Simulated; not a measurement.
Input file for the program:

Input:
```yaml
crystal:
  lattice:
    - [0.0, 2.572722815, 2.572722815]
    - [2.572722815, 0.0, 2.572722815]
    - [2.572722815, 2.572722815, 0.0]
  atoms:
    - { symbol: Pd, position: [0.0, 0.0, 0.0] }
    - { symbol: Mo, position: [0.5, 0.5, 0.5] }
kpoints:
  mp_grid: { grid: [10, 10, 10] }
  band_path:
    path:
      - [[0.0, 0.0, 0.0], [0.5, 0.0, 0.5], [0.625, 0.25, 0.625]]  # Γ-X-U
      - [[0.375, 0.375, 0.75], [0.0, 0.0, 0.0], [0.5, 0.5, 0.5], [0.5, 0.25, 0.75], [0.5, 0.0, 0.5]]  # K-Γ-L-W-X
    npoints: 12
basis: { xc_grid: 2 }
hamiltonian:
  xc: pbesol
  pseudopotentials: { paw: { folder: ./paw }, kind: paw_fr }
magnetization: { noncollinear: true, spin_orbit: true }
scf:
  n_extra_bands: 12
  convergence: { dr2_threshold: 0.0000000001 }
  occupations: { method: gaussian, width: 0.05 }
output: { eigenvalues: true }
```

Output (shortened):

```
Pseudopotential: Pd, paw, valence charge 18
Pseudopotential: Mo, paw, valence charge 14
Functional definition: PBEsol
non-collinear run that drives no moment, with spin-orbit …
Crystal: 2 atoms, lattice volume = 34.057 Å³
Basis set: ecut = 420 eV, 645 PW (Γ), exchange–correlation on 50×50×50 points (8 copies of the dense FFT grid, shifted against one another)
Bands: 44, of which v1, the nominal top of the filled ones, is band 32 counted from 1 (31 counted from 0)
Symmetry: 48 space group operations + 48 with time reversal
k-points: 47 of 1000
Projection manifold: j_resolved (fully-relativistic pseudo-atomic orbitals)
SCF iter   1: F=—  HF=-11808.146844 eV  |F-HF|=—  |Δ(HF+E_count)|=         —  Δρ=2.00e-1  dr2=1.76e1  dr2_m=0.00e0 (ungated)  ethr=3.10e-3  |M|=0.00e0 ∫|m|=0.00e0 μB  |m|>n=0.0e0 m-floor=0.0e0 τ_xc=0.0e0  β_m=0.30  ⟨swp⟩=7.4  Hψ=5177  notcnv=0  defer=18
preconditioner: auto → Kerker (q_TF=auto, 2.700 Å⁻¹)
spin=Noncollinear: Kerker preconditioning applied to the charge; magnetization (m_x, m_y, m_z) channels mix plain (no charge-response kernel on spin).
SCF iter   2: F=—  HF=-11805.825527 eV  |F-HF|=—  |Δ(HF+E_count)|=    2.32e0  Δρ=8.00e-2  dr2=2.27e0  dr2_m=0.00e0 (ungated)  ethr=3.10e-3  |M|=0.00e0 ∫|m|=0.00e0 μB  |m|>n=0.0e0 m-floor=0.0e0 τ_xc=0.0e0  β_m=0.34  ⟨swp⟩=2.3  Hψ=2142  notcnv=0  defer=244
preconditioner: auto → none
SCF iter   3: F=—  HF=-11805.237457 eV  |F-HF|=—  |Δ(HF+E_count)|=   5.88e-1  Δρ=4.40e-2  dr2=8.20e-1  dr2_m=0.00e0 (ungated)  ethr=3.10e-3  |M|=0.00e0 ∫|m|=0.00e0 μB  |m|>n=0.0e0 m-floor=0.0e0 τ_xc=0.0e0  β_m=0.35  ⟨swp⟩=2.0  Hψ=1841  notcnv=0  defer=256
SCF iter   4: F=—  HF=-11805.110626 eV  |F-HF|=—  |Δ(HF+E_count)|=   1.27e-1  Δρ=1.88e-2  dr2=4.16e-2  dr2_m=0.00e0 (ungated)  ethr=2.56e-3  |M|=0.00e0 ∫|m|=0.00e0 μB  |m|>n=0.0e0 m-floor=0.0e0 τ_xc=0.0e0  β_m=0.57  ⟨swp⟩=2.0  Hψ=1290  notcnv=0  defer=256
SCF iter   5: F=—  HF=-11805.110238 eV  |F-HF|=—  |Δ(HF+E_count)|=   3.88e-4  Δρ=5.14e-3  dr2=1.61e-2  dr2_m=0.00e0 (ungated)  ethr=1.30e-4  |M|=0.00e0 ∫|m|=0.00e0 μB  |m|>n=0.0e0 m-floor=0.0e0 τ_xc=0.0e0  β_m=0.63  ⟨swp⟩=2.0  Hψ=2114  notcnv=0  defer=258
SCF iter   6: F=—  HF=-11805.108215 eV  |F-HF|=—  |Δ(HF+E_count)|=   2.02e-3  Δρ=1.41e-3  dr2=1.11e-3  dr2_m=0.00e0 (ungated)  ethr=5.04e-5  |M|=0.00e0 ∫|m|=0.00e0 μB  |m|>n=0.0e0 m-floor=0.0e0 τ_xc=0.0e0  β_m=0.80  ⟨swp⟩=1.2  Hψ=917  notcnv=0  defer=258
SCF iter   7: F=—  HF=-11805.108103 eV  |F-HF|=—  |Δ(HF+E_count)|=   1.13e-4  Δρ=1.92e-4  dr2=1.99e-5  dr2_m=0.00e0 (ungated)  ethr=3.46e-6  |M|=0.00e0 ∫|m|=0.00e0 μB  |m|>n=0.0e0 m-floor=0.0e0 τ_xc=0.0e0  β_m=0.83  ⟨swp⟩=1.9  Hψ=1081  notcnv=0  defer=258
SCF iter   8: F=—  HF=-11805.108102 eV  |F-HF|=—  |Δ(HF+E_count)|=   2.93e-7  Δρ=3.06e-5  dr2=5.12e-7  dr2_m=0.00e0 (ungated)  ethr=6.22e-8  |M|=0.00e0 ∫|m|=0.00e0 μB  |m|>n=0.0e0 m-floor=0.0e0 τ_xc=0.0e0  β_m=0.89  ⟨swp⟩=2.0  Hψ=1087  notcnv=0  defer=258
SCF iter  10: F=-11805.108102 eV  HF=-11805.108102 eV  |F-HF|=5.46e-11  |Δ(HF+E_count)|=  3.27e-11  Δρ=3.16e-7  dr2=5.84e-11  dr2_m=0.00e0 (ungated)  ethr=1.00e-12  |M|=0.00e0 ∫|m|=0.00e0 μB  |m|>n=0.0e0 m-floor=0.0e0 τ_xc=0.0e0  ⟨swp⟩=7.9  Hψ=4066  notcnv=0
SCF 1 converged in 10 iterations: F = -11805.108102 eV  dr2 = 5.84e-11
NSCF: frozen V_eff on 74 k-points
SCF converged after 10 iterations
Magnetization: |M| = 0.0000 μB,  M = (+0.0000, +0.0000, +0.0000) μB
Absolute magnetization: 0.0000 μB (∫|m|)
  site 0: m = (+0.0000, +0.0000, +0.0000) μB, |m| = 0.0000 μB  (R = 1.06 Å)
  site 1: m = (+0.0000, +0.0000, +0.0000) μB, |m| = 0.0000 μB  (R = 1.06 Å)
Free energy (F): -11805.108102 eV
Harris-Foulkes:  -11805.108102 eV  (|F-HF|=5.46e-11)
Internal energy: -11805.104428 eV  (E = F + TS)
E sigma→0 (E₀):  -11805.106265 eV
Entropy (-TS):   -0.003674 eV (-1.837 meV/atom)
Fermi energy:    18.144264 eV
--- Per-component energies (eV) ---
  E_band       = -287.992471
  E_kinetic    = 869.226147
  E_local      = -3057.307015  (includes V_loc(G=0)·N_el)
  E_nonlocal   = 520.908257
  E_hartree    = 1179.206529
  E_xc         = -311.835074
  E_vxc        = -392.571496  (∫ρ·V_xc dr)
  E_paw        = -6901.290260  (= ΣΔE_a)
  E_vpaw       = -586.661867  (= ΣTr[D̂ρ^β])
  E_aug_tail   = 0.000287  (compensation charges beyond the density's cutoff)
  E_ewald      = -4104.528130
  E_core_change = 0.514831  (= ΣΔE_core)
  E_smearing   = -0.003674  (= −TS)
  E_closure    =  0.000000  (closes the sum)
  Σ components = -11805.108102   (vs F -11805.108102, Δ=0.00e0)
  [band-id]    e_kinetic+e_local+e_nonlocal+2·e_hartree+e_vxc+e_vpaw+e_augmentation_tail = -287.992630   (vs E_band -287.992471, Δ=-1.58e-4)
--- Band table (eV; the first three rows and the last of 47) ---
  k-point 0: bands = ["-67.2058", "-67.2058", "-43.1948", "-43.1948", "-36.0677", "-36.0677", "-31.5725", "-31.5725", "-31.5725", "-31.5725", "-18.9713", "-18.9713", "-16.4458", "-16.4458", "-16.4458", "-16.4458", "10.9614", "10.9614", "12.4602", "12.4602", …
  k-point 1: bands = ["-67.2057", "-67.2057", "-43.1946", "-43.1946", "-36.0677", "-36.0677", "-31.5728", "-31.5728", "-31.5726", "-31.5726", "-18.9763", "-18.9763", "-16.4555", "-16.4555", "-16.4500", "-16.4500", "11.1822", "11.1822", "12.5718", "12.5718", …
  k-point 2: bands = ["-67.2054", "-67.2054", "-43.1941", "-43.1941", "-36.0678", "-36.0678", "-31.5736", "-31.5736", "-31.5728", "-31.5728", "-18.9891", "-18.9891", "-16.4805", "-16.4805", "-16.4608", "-16.4608", "11.8126", "11.8126", "12.8856", "12.8856", …
  k-point 46: bands = ["-67.2044", "-67.2044", "-43.1876", "-43.1876", "-36.0741", "-36.0741", "-31.5894", "-31.5894", "-31.5790", "-31.5790", "-19.0128", "-19.0128", "-16.5176", "-16.5176", "-16.5047", "-16.5047", "12.8251", "12.8251", "13.2587", "13.2587", …
```

Cost: about 30 core-seconds (a rough figure) on shared cores.

Space group Fm-3m (rock salt). The start of the workflow was typed in or built on a structure type; neither database checked (COD, Materials Project) lists it. Its standing as an ambient phase is unchecked. The PBEsol relaxation kept the symmetry of its start. At this level the phase is mechanically unstable. The run is not spin-polarised. Its formation energy is positive at this level, so the cell may be metastable or incomplete.

Potentials: the earlier of the program's two PAW sets. The files were generated under PBE; for other functionals the program regenerates the frozen cores, and for LDA and PBEsol the local potential too.

The program is a plane-wave DFT code.
